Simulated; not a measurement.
# Al₂Tl₅Cu: course of a relaxation

All numbers below come from DFT PBE, scalar-relativistic, plane waves, PAW. Settings: 420 eV cutoff, 8×8×8 k-mesh, Gaussian smearing of 0.10 eV, no spin polarisation.

What was changed: 5 of 6 Cu sites taken by Tl, cell and atoms relaxed.

Spin–orbit coupling is left out, which can shift energies with elements as heavy as these.

Command:

```bash
dft run input.yaml --threads 1 --pin off --max-ram 2560MiB --backend cpu --events-out ev --progress --plain --runs-dir out
```

Input:

```yaml
crystal:
  lattice:
    - [-4.6308910151, 4.6308910151, 0.0]
    - [0.0, 4.6308910151, -4.6308910151]
    - [-4.6308910151, 0.0, -4.6308910151]
  atoms:
    - { symbol: Al, position: [0.5, 0.5, 0.5] }
    - { symbol: Al, position: [0.0, 0.0, 0.0] }
    - { symbol: Tl, position: [0.5, 0.0, 0.0] }
    - { symbol: Tl, position: [0.0, 0.5, 0.5] }
    - { symbol: Cu, position: [0.5, 0.5, 0.0] }
    - { symbol: Tl, position: [0.0, 0.0, 0.5] }
    - { symbol: Tl, position: [0.5, 0.0, 0.5] }
    - { symbol: Tl, position: [0.0, 0.5, 0.0] }
basis:
  ecutwfc: 420
kpoints:
  mp_grid: { grid: [8, 8, 8] }
hamiltonian:
  xc: pbe
scf:
  occupations: { method: gaussian, width: 0.1 }
output:
  forces: true
  stress: true
  eigenvalues: true
relax:
  adjacent_minimum: "off"
  f_tol: 0.015
  max_steps: 60
  cell: { stress_tol: 0.15 }
```

F is the free energy. Steps run on the plane waves of an earlier cell, but the last one, and at times one on the way, on a freshly chosen basis, so a repeated geometry can differ a little in energy.

Steps:

| step | F − F(1) (eV) | largest force component (eV/Å) | V (Å³/atom) | P (GPa) |
| --- | --- | --- | --- | --- |
| 1 | 0.0000 | 0.000 | 24.828 | 0.86 |
| 2 | -0.0188 | 0.000 | 25.398 | -0.01 |
| 3 | -0.0256 | 0.000 | 25.496 | -0.16 |
| 4 | -0.0416 | 0.000 | 25.490 | -0.17 |
| 5 | -0.0610 | 0.000 | 25.309 | 0.16 |
| 6 | -0.0667 | 0.000 | 25.236 | 0.42 |
| 7 | -0.0685 | 0.000 | 25.623 | -0.14 |
| 8 | -0.0761 | 0.000 | 25.623 | -0.09 |
| 9 | -0.0796 | 0.000 | 25.578 | 0.00 |
| 10 | -0.1162 | 0.000 | 25.593 | -0.07 |
| 11 | -0.1211 | 0.000 | 25.361 | 0.24 |
| 12 | -0.1210 | 0.000 | 25.555 | -0.02 |
| 13 | -0.1228 | 0.000 | 25.543 | -0.01 |
| 14 | -0.1167 | 0.000 | 25.437 | 0.13 |
| 15 | -0.1243 | 0.000 | 25.539 | -0.01 |
| 16 | -0.1242 | 0.000 | 25.504 | 0.03 |
| 17 | -0.1261 | 0.000 | 25.504 | 0.03 |

Relaxed structure:

```xyz
8
Lattice="-5.3780 3.5271 0.0000 0.0000 3.5271 -5.3780 -5.3780 0.0000 -5.3780" Properties=species:S:1:pos:R:3 pbc="T T T"
Al   -5.3780    3.5271   -5.3780
Al    0.0000    0.0000    0.0000
Tl   -2.6890    1.7635    0.0000
Tl   -2.6890    1.7635   -5.3780
Cu   -2.6890    3.5271   -2.6890
Tl   -2.6890    0.0000   -2.6890
Tl   -5.3780    1.7635   -2.6890
Tl    0.0000    1.7635   -2.6890
```

Symmetry: I4/mmm, No. 139, tetragonal system. Conventional cell: a = 7.606 Å, b = 7.606 Å, c = 7.054 Å, α = 90.00°, β = 90.00°, γ = 90.00°. Around Al (site symmetry mmm) lie 8 Tl at 3.22 Å and 2 Al at 3.53 Å. Tl (site symmetry 2/m) has 4 Al at 3.22 Å and 2 Cu at 3.22 Å and 4 Tl at 3.22 to 3.53 Å as nearest neighbours. Cu (site symmetry 4/mmm) is surrounded by 10 Tl at 3.22 to 3.53 Å. Around Tl (site symmetry 4/mmm) lie 8 Tl at 3.22 Å and 2 Cu at 3.53 Å.

The run converged. It took 11 min on 1 thread of Arm Neoverse V1, on a shared host, peak memory 0.76 GiB.